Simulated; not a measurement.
NaYS$_{2}$ (space group R-3m)

```xyz
4
Lattice="1.9878 1.1476 6.6195 -1.9878 1.1476 6.6195 0.0000 -2.2953 6.6195" Properties=species:S:1:pos:R:3 pbc="T T T"
Na     0.0000     0.0000     0.0000
Y      0.0000     0.0000     9.9292
S      0.0000     0.0000     4.8221
S      0.0000     0.0000    15.0364
```

E(V) scan at fixed shape, V₀ the volume above. The atoms relax within the cell's symmetry.

Computed with r2SCAN (plane waves to 500 eV, PAW, scalar-relativistic). k mesh 10×10×10 (Γ-centred), Fermi-Dirac smearing 0.05 eV. The energy includes the smearing's −TS. With the shape held, the modulus is that of even scaling; a crystal free to change shape is softer. NaYS2 is run without spin polarisation. NaYS2 was relaxed with its symmetry unable to fall. ΔE is measured from the relaxed starting cell.

| V (Å³/atom) | ΔE (meV/atom) |
|---|---|
| 19.027 | 124.9 |
| 19.752 | 74.8 |
| 20.477 | 39.4 |
| 21.202 | 16.5 |
| 21.926 | 3.9 |
| 22.651 | 0.0 |
| 23.376 | 3.5 |
| 24.101 | 13.1 |
| 24.826 | 28.0 |
| 25.551 | 47.4 |
| 26.276 | 70.5 |

### Question
What is the fitted pressure derivative B₀′?

### Answer
4.3.

### Question
What bulk modulus at fixed cell shape B₀ follows from a third-order Birch-Murnaghan fit?

### Answer
50.7 GPa. Check by three points about V = 22.651 Å³/atom, step 0.725: d²E/dV² ≈ (3.9 − 2·0.0 + 3.5) meV / 0.725² = 0.0141 eV/Å⁶, and V·d²E/dV² × 160.2 = 51.1 GPa.

(Under strain, the slope of the energy per volume gives the stress and its curvature an elastic modulus.)
